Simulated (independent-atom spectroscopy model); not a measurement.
Model calculation of the refractive index n = 1 − δ + i β from Henke atomic scattering factors, independent atoms; the tables cover 30 eV to 30 keV.

The intended calculation: CrFeAs₄, density 6.892 g/cm³, photon energy 22162.9 eV.

Question: This was typed. What does the program do?

```yaml
formula: CrFeAs4
density: 6.892   # g/cm3
photon_energy: 100000   # eV
```

Answer: It refuses the input: photon energy outside the tables. The typed 100000 eV is above 30 keV. The sound input gives δ = 2.627e-06 and β = 9.223e-08.
